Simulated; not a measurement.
**Question.** LiAg (CsCl type, Pm-3m) is relaxed with the unnamed program at the r²SCAN level (PAW). What lattice parameters of the conventional cell result?

**Answer.** a = 3.144 Å.

The workflow started from a Materials Project entry (that database holds measured and hypothetical structures alike); the Crystallography Open Database files this formula in space group No. 221, but the cells were not matched. Whether it is the stable phase at ambient conditions was not checked. Symmetry was held in the r²SCAN relaxation; its stability against distortions is not shown here. The run is not spin-polarised.

Potentials: the later of the program's two PAW sets.
